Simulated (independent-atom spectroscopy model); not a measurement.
Calculated: refractive index n = 1 − δ + i β from Henke atomic scattering factors, independent atoms; the tables cover 30 eV to 30 keV.

The intended calculation: ZrTi₂H₄, density 4.721 g/cm³, photon energy 6403.8 eV.

Q: This was typed. What does the program do?

```yaml
formula: Zr4Ti2H
density: 4.721   # g/cm3
photon_energy: 6403.8   # eV
```

A: It runs and returns δ = 2.119e-05, β = 1.967e-06. The atom counts were typed in reverse order, Zr₄Ti₂H for ZrTi₂H₄. The sound input gives δ = 2.187e-05 and β = 2.215e-06.
